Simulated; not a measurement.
LaGe2Ru2:
```cif
data_Ge4La2Ru4
_chemical_formula_sum 'La2 Ge4 Ru4'
_space_group_name_H-M_alt 'I4/mmm'
_space_group_IT_number 139
_space_group_name_Hall '-I 4 2'
_cell_length_a 4.32523
_cell_length_b 4.32523
_cell_length_c 10.19285
_cell_angle_alpha 90.000
_cell_angle_beta 90.000
_cell_angle_gamma 90.000
loop_
_atom_site_label
_atom_site_type_symbol
_atom_site_symmetry_multiplicity
_atom_site_Wyckoff_symbol
_atom_site_fract_x
_atom_site_fract_y
_atom_site_fract_z
_atom_site_occupancy
La1 La 2 a 0.00000 0.00000 0.00000 1
Ge1 Ge 4 e 0.00000 0.00000 0.36422 1
Ru1 Ru 4 d 0.00000 0.50000 0.25000 1
```
(The calculation used a cell of 5 atoms; values per cell refer to that cell.)

Relaxed with PBE.

Decompose the optical modes at the zone centre into irreducible representations, and say which are infrared and Raman allowed.

Point group 4/mmm: Γ_opt = A1g + 2A2u + B1g + 2Eg + 2Eu. Infrared: A2u, Eu. Raman: A1g, B1g, Eg.

Assign frequencies (DFPT, plane-wave PAW PBE).

A2u 99, Eu 104, Eg 135, B1g 156, A1g 208, A2u 229, Eu 256, Eg 275 cm⁻¹.

Subscripts of B labels follow the axes of the standard setting.

The first step of the workflow began from a Materials Project structure, measured or hypothetical; the Crystallography Open Database copy checked does not list it. Whether it is the stable phase at ambient conditions was not checked. Symmetry was held in the PBE relaxation; of distortions, only those at the zone centre were tested. No spin polarisation was allowed. As this level gives no gap, phonon frequencies hold no LO–TO term and depend on the k-mesh and smearing (Fermi–Dirac, 0.1 eV here). Spin–orbit coupling is left out wherever it is not named.

Potentials: the later of the program's two PAW sets.
